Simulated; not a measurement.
A geometry of NiCl$_{2}$ away from equilibrium: the start of the relaxation of a relaxed NiCl2 cell with every coordinate shifted by Gaussian noise of σ = 0.3 Å. Level of theory: PBEsol (plane waves to 420 eV, PAW, scalar-relativistic). Γ-centred k-mesh 8×8×8 on the run's cell (coarser than for final values), Fermi–Dirac smearing 0.05 eV.

```xyz
3
Lattice="1.7089 0.9866 6.1371 -1.7089 0.9866 6.1371 0.0000 -1.9733 6.1371" Properties=species:S:1:pos:R:3 pbc="T T T"
Ni     0.2039     0.2597     0.0133
Cl    -0.1249    -0.1994     4.8248
Cl     0.0264    -0.1792    13.1661
```
Spin-polarised start, with parallel moments on Ni.

Question: What forces act on the atoms (eV/Å)?

Answer: 
| atom | Fx | Fy | Fz |
|---|---|---|---|
| Ni1 | -4.39 | -4.24 | -2.86 |
| Cl2 | -0.07 | 1.74 | -2.30 |
| Cl3 | 4.46 | 2.50 | 5.16 |

Question: What is the pressure?

Answer: +20.4 GPa, compression positive.

Spin state reached: ferromagnetic (net 0.67 μB/atom), from parallel starting moments; other spin orders were not run from this start. No Hubbard U is applied. Without a van der Waals term the distances between weakly bound units are poorly fixed.

The cell that was disturbed is our relaxation of an entry of Materials Project.
